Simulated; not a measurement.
H in TiFe

All numbers below come from DFT PBE, scalar-relativistic, plane waves, PAW.

Cutoff 420 eV; k points 12×12×12 on the computed 2-atom cell (Γ-centred); Gaussian smearing, width 0.10 eV; collinear spin from starting moments 0 0.12 μB for the host; each changed cell takes a mesh and smearing chosen by its own gap and starts from the host's moments or customary ones, or runs without spin. Cells and atoms are relaxed to the nearest stationary point that keeps the symmetry of their start (forces under 0.02 to 0.04 eV/Å, stress under 0.1 to 0.2 GPa); energies are at zero smearing, without zero-point or thermal terms.

Relaxed host (gap on the mesh 0 eV):

```xyz
2
Lattice="2.9543 0.0000 0.0000 0.0000 2.9543 0.0000 0.0000 0.0000 2.9543" Properties=species:S:1:pos:R:3 pbc="T T T"
Ti    1.4772    1.4772    1.4772
Fe    0.0000    0.0000    0.0000
```

Cases: (1) 3 H in a 1×1×1 repeat of the cell, at (0.000 0.000 0.500), (0.500 0.000 0.000), (0.000 0.500 0.000) in fractions of that repeat, 1.48 Å from the nearest atom of the relaxed host.

The table gives the energy per H taken from half an H2 molecule (negative: uptake is favourable), the swelling and the final surroundings.

| case | formula | energy per H (eV) | ΔV (%) | principal strains (%) | nearest host atoms of the first H | gap (eV) | moment (μB/cell) |
| --- | --- | --- | --- | --- | --- | --- | --- |
| 1 | TiFeH3 | 0.03 | +34.3 | +10.3 +10.3 +10.3 | 2 (Fe) from 1.63 Å | 0 | 1.9 |

Each ion keeps what symmetry its start has, so a lower place off a symmetric site can be missed, above all for H.

Relaxed structure of case 1:

```cif
data_structure
_symmetry_space_group_name_H-M 'P 1'
_symmetry_Int_Tables_number 1
_cell_length_a 3.2596
_cell_length_b 3.2596
_cell_length_c 3.2596
_cell_angle_alpha 90.000
_cell_angle_beta 90.000
_cell_angle_gamma 90.000
_cell_volume 34.63
loop_
_atom_site_label
_atom_site_type_symbol
_atom_site_fract_x
_atom_site_fract_y
_atom_site_fract_z
_atom_site_occupancy
Ti1 Ti 0.50000 0.50000 0.50000 1
Fe1 Fe 0.00000 0.00000 0.00000 1
H1 H 0.00000 0.00000 0.50000 1
H2 H 0.50000 0.00000 0.00000 1
H3 H 0.00000 0.50000 0.00000 1
```

In TiFeH3 a bond of the host changes by more than 0.6 Å or the volume by a third: the framework has rearranged or swollen or shrunk strongly, and the figure may no longer describe a topotactic step.

Cost: 2 runs of about 1.8 core-minutes in all, on Intel Xeon Processor @ 2.50GHz (Skylake/Cascade Lake) (shared hosts).